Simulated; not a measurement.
The relaxed structure here is a generated cell of TaN: the first start was made by placing the elements on the sites of a structure type, and the end was not matched to a known phase here, so it may be hypothetical. Known forms of TaN include space group No. 225.

One stationary structure of TaN. Space group Pm-3m (No. 221), CsCl type. Calculation: PBEsol (plane waves to 420 eV, PAW, scalar-relativistic).

Space group Pm-3m (No. 221); a = 2.722 Å, b = 2.722 Å, c = 2.722 Å, α = 90.00°, β = 90.00°, γ = 90.00°

| atom | site | symmetry | x | y | z |
|---|---|---|---|---|---|
| N | 1b | m-3m | 0.5000 | 0.5000 | 0.5000 |
| Ta | 1a | m-3m | 0.0000 | 0.0000 | 0.0000 |

```json
{
  "volume_per_atom": "10.09 Å³",
  "band_gap": "no gap (metallic)",
  "Density of states at the Fermi level": "about 0.26 states/eV/atom (0.05 eV Fermi–Dirac broadening, 17×17×17 k-mesh)",
  "shortest_distances": "N–Ta 2.36 Å; N–N 2.72 Å; Ta–Ta 2.72 Å",
  "k-mesh": "17×17×17"
}
```

No spin polarisation in the result.

The run could not lose the symmetry of its start: the end is stationary, and may be a saddle point rather than a minimum.

All atoms sit on sites fixed by symmetry, so only the cell could relax.
